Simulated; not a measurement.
A starting guess for Zr:

```
CELL_PARAMETERS angstrom
      3.23000     0.00000     0.00000
     -1.61500     2.79726     0.00000
      0.00000     0.00000     5.14539
ATOMIC_POSITIONS crystal
  Zr 0.33333 0.66667 0.75000
  Zr 0.66667 0.33333 0.25000
```

Task: What pressure does r²SCAN+D4 (plane waves, PAW) find here?

Result: 0.7 GPa.

Task: Cell and atoms are relaxed under the start's symmetry. What changes?

Result: The volume grows by 0.7 % and the energy changes by 0 meV/atom; space group P6_3/mmc. Structure at the end of this first relaxation, on a coarse k-mesh:
```
CELL_PARAMETERS angstrom
      3.23947     0.00000     0.00000
     -1.61973     2.80546     0.00000
      0.00000     0.00000     5.15256
ATOMIC_POSITIONS crystal
  Zr 0.33333 0.66667 0.75000
  Zr 0.66667 0.33333 0.25000
```

The r²SCAN+D4 relaxation kept the symmetry of its start. The run is not spin-polarised. The pairwise dispersion correction was not fitted to metals.

Potentials: the earlier of the program's two PAW sets. The files were generated under PBE; for other functionals the program regenerates the frozen cores, and for LDA and PBEsol the local potential too.
